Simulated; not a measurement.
Rb₂TiCl₆:
```yaml
crystal:
  lattice:
    - [0.00000, 5.00365, 5.00365]
    - [5.00365, 0.00000, 5.00365]
    - [5.00365, 5.00365, 0.00000]
  atoms:
    - { symbol: Rb, position: [0.25000, 0.25000, 0.25000] }
    - { symbol: Rb, position: [0.75000, 0.75000, 0.75000] }
    - { symbol: Ti, position: [0.00000, 0.00000, 0.00000] }
    - { symbol: Cl, position: [0.76508, 0.76508, 0.23492] }
    - { symbol: Cl, position: [0.23492, 0.23492, 0.76508] }
    - { symbol: Cl, position: [0.23492, 0.76508, 0.76508] }
    - { symbol: Cl, position: [0.76508, 0.23492, 0.23492] }
    - { symbol: Cl, position: [0.76508, 0.23492, 0.76508] }
    - { symbol: Cl, position: [0.23492, 0.76508, 0.23492] }
```

Relaxed with r²SCAN. Special points in fractions of this cell's reciprocal vectors: Γ (0.000, 0.000, 0.000); X (0.500, 0.000, 0.500); U (0.625, 0.250, 0.625); K (0.375, 0.375, 0.750); L (0.500, 0.500, 0.500); W (0.500, 0.250, 0.750).

Q: List the band energies nearest the valence-band maximum at these points for r²SCAN (plane waves, PAW).

A: In eV from the valence-band maximum; about four levels below and three above (degenerate sets whole), none deeper than 8.9 eV; points with the same levels are listed once.

```
k                             below           above
-  --------------------------------  --------------
Γ  -0.29 -0.29 -0.29 0.00 0.00 0.00  2.50 2.50 2.50
X     -0.67 -0.67 -0.50 -0.50 -0.02  2.45 2.76 2.76
U           -0.56 -0.50 -0.47 -0.15  2.53 2.71 2.73
L     -0.36 -0.36 -0.36 -0.36 -0.25  2.56 2.63 2.63
W           -0.67 -0.61 -0.28 -0.28  2.61 2.61 2.76
```

Space group Fm-3m. The first step of the workflow began from a Materials Project structure, measured or hypothetical; the Crystallography Open Database files this formula in space group No. 225, but the cells were not matched. Its standing as an ambient phase is unchecked. The r²SCAN relaxation kept the symmetry of its start; whether a distortion lowers the energy is not shown. The run is not spin-polarised. Scalar-relativistic: spin–orbit coupling is off unless named, which matters more the heavier the elements.

Potentials: the later of the program's two PAW sets.
